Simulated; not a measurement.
Crystals of one structure type (rock salt) and one family of elements, relaxed and computed with PBEsol in a plane-wave PAW code.

```json
[
 {"crystal": "CaO", "V (Å³/atom)": "13.54", "B₀ by P(V) fit (GPa)": "115"},
 {"crystal": "SrO", "V (Å³/atom)": "16.80", "B₀ by P(V) fit (GPa)": "93.8"},
 {"crystal": "MgSe", "V (Å³/atom)": "20.23", "B₀ by P(V) fit (GPa)": "64.7"},
 {"crystal": "BaO", "V (Å³/atom)": "20.68", "B₀ by P(V) fit (GPa)": "?"},
 {"crystal": "MgTe", "V (Å³/atom)": "25.75", "B₀ by P(V) fit (GPa)": "49.9"},
 {"crystal": "BaS", "V (Å³/atom)": "31.73", "B₀ by P(V) fit (GPa)": "46.5"},
 {"crystal": "BaTe", "V (Å³/atom)": "41.81", "B₀ by P(V) fit (GPa)": "32.1"}
]
```

Question: Fit a straight line to ln B₀ against ln V and predict the withheld value.

Answer: Least squares on the 6 shown rows: ln B₀ = -1.12 × ln V + (7.635), with a scatter of 7 %. For BaO this gives 69.6. The run itself gave 77.7, above the line by somewhat more than the typical scatter. MgSe lies almost as far off on the other side, so this doesn't single out BaO: volume alone sets B₀ only roughly.

Standing as an ambient phase not checked: MgTe, rock salt. All cells were relaxed under the symmetry of their starts (and spin orders); stability against distortions was not tested throughout. Scalar-relativistic: spin–orbit coupling is off unless named, which matters more the heavier the elements.

Potentials: the later of the program's two PAW sets.
